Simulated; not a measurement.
Relaxed PbI₂ (CdI2 type):

```yaml
crystal:
  lattice:
    - [4.43966, 0.00000, 0.00000]
    - [-2.21983, 3.84486, 0.00000]
    - [0.00000, 0.00000, 6.74199]
  atoms:
    - { symbol: Pb, position: [0.00000, 0.00000, 0.00000] }
    - { symbol: I, position: [0.33333, 0.66667, 0.28024] }
    - { symbol: I, position: [0.66667, 0.33333, 0.71976] }
```

In each cell atom 3 (I, nearest neighbour Pb at 3.184 Å; its periodic images, 4.4 Å or more away, move with it) moves by s·(1.000, 0.000, 0.000) (along Cartesian x), the rest being held.

Method: PBEsol-D3(BJ) (plane waves to 420 eV, PAW, scalar-relativistic). k mesh 7×7×4 (Γ-centred), Fermi-Dirac smearing 0.05 eV. E stands for the smeared free energy. PbI2 was relaxed with its symmetry unable to fall. Spin-orbit coupling is left out, though I and Pb are heavy. The PAW data are the program's earlier set. ΔE is measured from the undisplaced structure.

```tsv
s (Å)	ΔE (meV/cell)
-0.960	995
-0.768	632
-0.576	withheld
-0.384	155
-0.192	38
0.000	0
0.192	38
0.384	155
0.576	withheld
0.768	632
0.960	995
```

**Question.** Fit an even polynomial form (powers 2, 4) to the given rows and predict ΔE at s = 0.576.

**Answer.** Least squares on the 9 given rows: ΔE = (1053)·s² + (28.92)·s⁴, in meV/cell with s in Å; root-mean-square residual 0.7 meV/cell. At 0.576 the fit gives 353 meV/cell; the calculation gives 352 meV/cell, so the interpolation is off by 1 (+0.3 %). The quadratic term alone would give 349 meV/cell.

(A displaced cell: forces are minus the slopes of the energy, force constants its curvatures, and phonons follow from these.)
